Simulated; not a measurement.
Relaxing Ba3Cu

The calculation used an electronic-structure code, DFT PBE, scalar-relativistic, plane waves, PAW. Settings: 420 eV cutoff, 6×6×6 k-mesh, Gaussian smearing of 0.10 eV, no spin polarisation.

What was changed: 6 of 8 Cu sites taken by Ba, cell and atoms relaxed.

Command:

```bash
dft run input.yaml --threads 1 --pin off --max-ram 2560MiB --backend cpu --events-out ev --progress --plain --runs-dir out
```

Input:

```yaml
crystal:
  lattice:
    - [5.6694705572, 0.0, -5.6694705572]
    - [0.0, 5.6694705572, -5.6694705572]
    - [5.6694705572, 5.6694705572, 0.0]
  atoms:
    - { symbol: Ba, position: [0.5, 0.5, 0.0] }
    - { symbol: Ba, position: [0.5, 0.5, 0.5] }
    - { symbol: Ba, position: [0.5, 0.0, 0.0] }
    - { symbol: Cu, position: [0.5, 0.0, 0.5] }
    - { symbol: Cu, position: [0.0, 0.5, 0.0] }
    - { symbol: Ba, position: [0.0, 0.5, 0.5] }
    - { symbol: Ba, position: [0.0, 0.0, 0.0] }
    - { symbol: Ba, position: [0.0, 0.0, 0.5] }
basis:
  ecutwfc: 420
kpoints:
  mp_grid: { grid: [6, 6, 6] }
hamiltonian:
  xc: pbe
scf:
  occupations: { method: gaussian, width: 0.1 }
output:
  forces: true
  stress: true
  eigenvalues: true
  write_density: true
  write_potential: true
  elf: true
  volumetric_format: npy
relax:
  adjacent_minimum: "off"
  f_tol: 0.015
  max_steps: 60
  cell: { stress_tol: 0.15 }
```

F is the free energy. Steps run on the plane waves of an earlier cell, but the last one, and at times one on the way, on a freshly chosen basis, so a repeated geometry can differ a little in energy.

Steps:

| step | F − F(1) (eV) | largest force component (eV/Å) | V (Å³/atom) | P (GPa) |
| --- | --- | --- | --- | --- |
| 1 | 0.0000 | 0.000 | 45.558 | -0.23 |
| 2 | -0.0034 | 0.000 | 45.218 | -0.16 |
| 3 | -0.0065 | 0.000 | 44.503 | 0.00 |
| 4 | -0.0061 | 0.000 | 44.503 | 0.00 |

Relaxed structure:

```xyz
8
Lattice="5.6253 0.0000 -5.6253 0.0000 5.6253 -5.6253 5.6253 5.6253 0.0000" Properties=species:S:1:pos:R:3 pbc="T T T"
Ba    2.8127    2.8127   -5.6253
Ba    5.6253    5.6253   -5.6253
Ba    2.8127    0.0000   -2.8127
Cu    5.6253    2.8127   -2.8127
Cu    0.0000    2.8127   -2.8127
Ba    2.8127    5.6253   -2.8127
Ba    0.0000    0.0000    0.0000
Ba    2.8127    2.8127    0.0000
```

Symmetry: Pm-3m, No. 221, cubic system. Conventional cell: a = 5.625 Å, b = 5.625 Å, c = 5.625 Å, α = 90.00°, β = 90.00°, γ = 90.00°. Ba (site symmetry 4/mmm) has 8 Ba at 3.98 Å and 4 Cu at 3.98 Å as nearest neighbours. Around Cu (site symmetry m-3m) lie 12 Ba at 3.98 Å.

The run converged. It took 60 s on 1 thread of Intel(R) Xeon(R) 6975P-C (Granite Rapids) (shared host), peak memory 0.77 GiB.